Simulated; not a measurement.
# Data sheet: Hf₂AlB₂ (DFT)

Hf2AlB2:
Space group P-6m2 (No. 187); a = 3.133 Å, b = 3.133 Å, c = 8.076 Å, α = 90.00°, β = 90.00°, γ = 120.00°

```csv
atom,site,symmetry,x,y,z
Hf,2h,3m.,0.3333,0.6667,0.2925
Al,1a,-6m2,0.0000,0.0000,0.0000
B,1b,-6m2,0.0000,0.0000,0.5000
B,1f,-6m2,0.6667,0.3333,0.5000
```

Space group P-6m2 (No. 187); conventional cell a = b = 3.133 Å, c = 8.076 Å, α = β = 90.00°, γ = 120.00°.

Method: PBEsol (plane waves, PAW). The cell and atoms are relaxed at this level. Other levels are named where they apply.

Cell and energy:

* **Volume per atom**: 13.73 Å³
* **Density**: 9.81 g/cm³
* **Formation energy from the elements (no fitted shifts)**: -0.77 eV/atom

Electronic structure:

Electronic character: metallic (no gap)
Density of states at the Fermi level: 0.28 states/eV per atom (mean over ±0.08 eV)

Mechanics:

- Bulk modulus (Birch–Murnaghan fit): 163 GPa
- Pressure derivative B′: 4.1

Phonons:

- Highest zone-centre frequency = 827 cm⁻¹
- Zone-centre stability = no imaginary mode at Γ

The start of the workflow was typed in or built on a structure type; neither database checked (COD, Materials Project) lists it. Its standing as an ambient phase is unchecked. Symmetry was held in the PBEsol relaxation. The run is not spin-polarised. As this level gives no gap, phonon frequencies hold no LO–TO term and depend on the k-mesh and smearing (Fermi–Dirac, 0.1 eV here). The references are the lowest solids computed at this level, not always the standard phases. Spin–orbit coupling is left out wherever it is not named.

Potentials: the earlier of the program's two PAW sets. The files were generated under PBE; for other functionals the program regenerates the frozen cores, and for LDA and PBEsol the local potential too.
